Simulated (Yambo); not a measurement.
Yambo input for a free-standing WS2 monolayer (symmetry P-6m2, slab cell 16.1 Å high) (a = b = 3.159 Å, c = 16.100 Å, α = β = 90.00°, γ = 120.00°), on norm-conserving PBE (Quantum ESPRESSO, 74 Ry, without SOC) wavefunctions on a 24×24×1 mesh:

```
rim_cut
optics
chi
dipoles
kernel
RandQpts= 1000000
RandGvec= 2 Ry
CUTGeo= "slab z"
FFTGvecs= 30 Ry
Chimod= "HARTREE"
NGsBlkXd= 2 Ry
% QpntsRXd
 1 | 1 |
%
% BndsRnXd
 2 | 38 |
%
GrFnTpXd= "R"
% EnRngeXd
 0.0 | 20.0 | eV
%
% DmRngeXd
 0.2 | 0.2 | eV
%
CGrdSpXd= 50
ETStpsXd= 161
% LongDrXd
 1.0 | 0.0 | 0.0 |
%
```

First lines of the file o-*.alpha_q1_inv_rpa_dyson:

```
Polarizability  ( -<<X>> ) @ Q(1):   1.00000000     0.00000000     0.00000000    [q->0 direction]
#
# Polarizability units: length
#
# [ X ] Hartree size     :   57
# [GEN] GF Energies     : Perdew, Burke & Ernzerhof(X)+Perdew, Burke & Ernzerhof(C)
# [GEN] Green`s Function     : Retarded
#
# [GEN] Gauge     : Length
# [GEN] [r,Vnl] included     : yes
#
#    E[1] [eV]     Im(alpha)     Re(alpha)     Im(alpha_o)     Re(alpha_o)
#
     0.000000     -0.12238E-10     11.70748     0.94662E-17     12.20825
     0.125000     0.044326     11.72104     0.046546     12.22248
     0.250000     0.089633     11.76202     0.094144     12.26550
     0.375000     0.136975     11.83129     0.143920     12.33825
     0.500000     0.187553     11.93039     0.197169     12.44234
     0.625000     0.242832     12.06158     0.255465     12.58025
     0.750000     0.304685     12.22809     0.320834     12.75540
     0.875000     0.375648     12.43431     0.396024     12.97252
     1.000000     0.459322     12.68621     0.484949     13.23805
     1.125000     0.561107     12.99196     0.593501     13.56080
     1.250000     0.689610     13.36276     0.731098     13.95290
     1.375000     0.859582     13.81413     0.913924     14.43117
     1.500000     1.098570     14.36699     1.172280     15.01830
     1.625000     1.462941     15.04450     1.568306     15.73930
     1.750000     2.071033     15.84013     2.232544     16.58595
     1.875000     3.079473     16.58312     3.336802     17.36726
     2.000000     4.405868     16.94393     4.782328     17.71483
     2.125000     5.486134     16.62188     5.921862     17.33246
     2.250000     5.782472     16.83895     6.268202     17.58665
     2.375000     6.804014     17.62106     7.452157     18.38834
     2.500000     8.135868     18.19625     8.985115     18.94031
     2.625000     10.06531     19.23190     11.30279     19.88856
     2.750000     13.88708     19.31198     15.58544     19.32949
     2.875000     17.26329     16.78953     18.69302     15.91605
     3.000000     19.19932     13.66445     20.01203     12.23101
     3.125000     20.24663     9.765833     20.04876     8.049976
     3.250000     19.00155     5.769464     17.80575     4.673799
     3.375000     16.46023     3.612759     15.05125     3.394162
     3.500000     14.20665     3.116636     12.96325     3.466955
     3.625000     12.64860     3.349815     11.62992     4.066857
     3.750000     11.82855     4.011287     11.04012     4.966015
```
(The file goes on to the top of the energy range; α is in bohr.) Convergence of the RPA response with its 24×24×1 mesh was not tested.

Geometry relaxed with PBE+D3(BJ).
